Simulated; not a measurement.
**PaTe in the zincblende structure**

Level of theory: DFT, PBE+U (U_eff = 3 eV on Pa 5f), scalar-relativistic, collinear spin; plane waves to 420 eV with PAW datasets, 4×4×4 k-mesh, Gaussian smearing of 0.05 eV; PAW files: the program's generated set soft_2.

```
Pa Te
1.0
     0.00000    3.58532    3.58532
     3.58532    0.00000    3.58532
     3.58532    3.58532    0.00000
Pa Te
1 1
Direct
  0.00000 0.00000 0.00000
  0.25000 0.25000 0.25000
```

This is a trial structure: such lanthanide and actinide compounds mostly take the rock-salt structure.

Starting moments: Pa 1.9 μB on each such atom, all parallel.

Two runs on this cell, alike but for how the open shells were started and searched, both converged. The ends of their outputs, energies left out:

Run A:

```
Magnetization: 2.2188 μB (15.6094 up, 13.3906 down)
Absolute magnetization: 2.2976 μB (∫|ρ↑−ρ↓|, with the PAW one-centre terms)
Per-site moments (μB) at R_I (Å): [(1.76631, 1.28080), (-0.02183, 1.28080)]
Entropy (-TS):   -0.005459 eV (-2.729 meV/atom)
Fermi energy:    8.600595 eV
--- Stress (GPa, compression-positive) ---
       -0.049367       0.012385      -0.012405
        0.012396      -0.049183      -0.012364
       -0.012409      -0.012362      -0.049252
  P = ⅓ Tr σ = -0.0493 GPa (-0.493 kbar)
--- Löwdin populations: 2 sites ---
  site symbol       q [e]    m [muB]
     0     Pa     12.9242     2.2629
     1     Te     15.9715    -0.0687
--- Occupation matrices: 1 shell (run DFT+U table (all-electron-ortho-atomic); ε = 1.48e-3) ---
  Pa0 f_5F up     Tr n = 1.9289  λ = 0.009 0.009 0.010 0.012 0.012 0.894 0.983  [5× z(x2-y2) 0.20 (T1 0.60) T1(0.60) | xyz 1.00 (A1 1.00) A1(1.00) | z3 0.33 (T2 1.00) T2(1.00)]
  Pa0 f_5F dn     Tr n = 0.0660  λ = 0.007 0.008 0.008 0.009 0.010 0.010 0.015  [6× z(x2-y2) 0.17 (T1 0.50) T1(0.50) | xyz 1.00 (A1 1.00) A1(1.00)]
```

Run B:

```
Magnetization: 1.7500 μB (15.3750 up, 13.6250 down)
Absolute magnetization: 1.8246 μB (∫|ρ↑−ρ↓|, with the PAW one-centre terms)
Per-site moments (μB) at R_I (Å): [(1.33367, 1.28080), (-0.02026, 1.28080)]
Entropy (-TS):   -0.010695 eV (-5.347 meV/atom)
Fermi energy:    8.575843 eV
--- Stress (GPa, compression-positive) ---
       -2.710779       0.000000       0.000000
        0.000000      -2.710779       0.000000
        0.000000       0.000000      -2.710779
  P = ⅓ Tr σ = -2.7108 GPa (-27.108 kbar)
--- Löwdin populations: 2 sites ---
  site symbol       q [e]    m [muB]
     0     Pa     13.0245     1.8185
     1     Te     15.8597    -0.0807
--- Occupation matrices: 1 shell (run DFT+U table (all-electron-ortho-atomic); ε = 2.23e-3) ---
  Pa0 f_5F up     Tr n = 1.3291  λ = 0.028 0.028 0.028 0.090 0.090 0.090 0.973  [3× z(x2-y2) 0.33 (T1 1.00) T1(1.00) | 3× z3 0.33 (T2 1.00) T2(1.00) | xyz 1.00 (A1 1.00) A1(1.00)]
  Pa0 f_5F dn     Tr n = 0.1019  λ = 0.012 0.012 0.012 0.015 0.015 0.015 0.022  [3× z3 0.33 (T2 1.00) T2(1.00) | 3× z(x2-y2) 0.33 (T1 1.00) T1(1.00) | xyz 1.00 (A1 1.00) A1(1.00)]
```

(1) Which run ended in a state above the other, and by how much?

(2) How was each started, and what does that suggest?

Answers:

(1) Run B, by 291 meV/atom. The Hubbard penalty (U/2) Σ λ(1 − λ), summed over the shells' natural occupations, is 0.68 eV in it and 0.34 eV in the other, beside a total difference of 0.58 eV a cell: fractional occupations explain most of it. In the program's symmetry labels (of the site's group or the nearest higher one, in the neighbours' frame), the partly filled channel of Pa holds 1.0 in A1, 0.3 in T2 in the higher state and 0.9 in A1, 1.0 in T2 in the lower.

(2) The higher one: from atoms, symmetry kept, no search for lower states. The lower one: carried from the relaxation. That state was reached by 3 of 5 converged starts: carried from the relaxation; from atoms, default search; from atoms, wider search. Convergence alone doesn't show that the lowest state was found, so several starts are run and the lowest energy is kept. Here keeping the full symmetry without a search trapped the shell.

λ are the eigenvalues of the shell's occupation matrix; the brackets give the leading real orbital and the representation of each set, with weights.

For elements this heavy, spin–orbit coupling would shift levels and gaps; it isn't included here. Site moments are of spin, integrated over atomic spheres. Outside insulating oxides and halides a U of this size tends to overlocalise the f electrons and swell the cell by several per cent or more; the magnetism that it makes in a metal isn't a prediction either. The k-mesh is coarse, so small energy differences aren't converged.

The cell was relaxed in the lower state; the higher one stands under stress here and would win part of the difference back by relaxing.

Time and hardware: 6 of the runs behind this (inputs of 2 atoms) took 11 s to 6.4 min of wall time each (median 49 s), on 2 threads (processor not recorded). The program was a development build.
